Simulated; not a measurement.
A starting guess for ZrGe:

```xyz
2
Lattice="0.0000 2.9614 2.9614 2.9614 0.0000 2.9614 2.9614 2.9614 0.0000" Properties=species:S:1:pos:R:3 pbc="T T T"
Ge     0.0000     0.0000     0.0000
Zr     2.9614     2.9614     2.9614
```

Q: What pressure does DFT-PBEsol with PAW potentials find here?

A: -18.4 GPa.

Q: Cell and atoms are relaxed under the start's symmetry. What changes?

A: The volume shrinks by 23.8 % and the energy changes by -449 meV/atom; space group Fm-3m. Structure at the end of this first relaxation, on a coarse k-mesh:
```xyz
2
Lattice="0.0000 2.7054 2.7054 2.7054 0.0000 2.7054 2.7054 2.7054 0.0000" Properties=species:S:1:pos:R:3 pbc="T T T"
Ge     0.0000     0.0000     0.0000
Zr     2.7054     2.7054     2.7054
```

The cell is a constructed one: a structure type filled with these elements; neither database checked (COD, Materials Project) lists it. Its standing as an ambient phase is unchecked. The cell was relaxed with PBEsol (later HSE06) under the symmetry of its start; whether a distortion lowers the energy is not shown. No spin polarisation was allowed.

Potentials: the later of the program's two PAW sets.
